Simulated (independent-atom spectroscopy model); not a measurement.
## Ion backscattering of Mg₃Ni₂₀P₆

Material: Mg₃Ni₂₀P₆, density 6.973 g/cm³ (from a DFT-relaxed cell). Simulated ion backscattering from a thin film (Rutherford cross sections with L'Ecuyer screening, mean atomic weights, no energy loss or resonances); ideal resolution, and atoms about as light as the ion give no peak.

Conditions: 1 MeV ⁴He ions, scattering angle 170°.

```csv
energy (keV),assignment,relative intensity,kinematic factor,cross section (b/sr)
517,Mg,2.6,0.5170,0.716
597,P,8.4,0.5970,1.14
763,Ni,100.0,0.7625,4.05
```

Q: How do the shares of the listed intensity compare with the atomic fractions?

A: Ni: 90.0 % of the intensity, 69.0 % of the atoms; P: 7.6 % of the intensity, 20.7 % of the atoms; Mg: 2.4 % of the intensity, 10.3 % of the atoms. The Rutherford cross section grows roughly as Z².
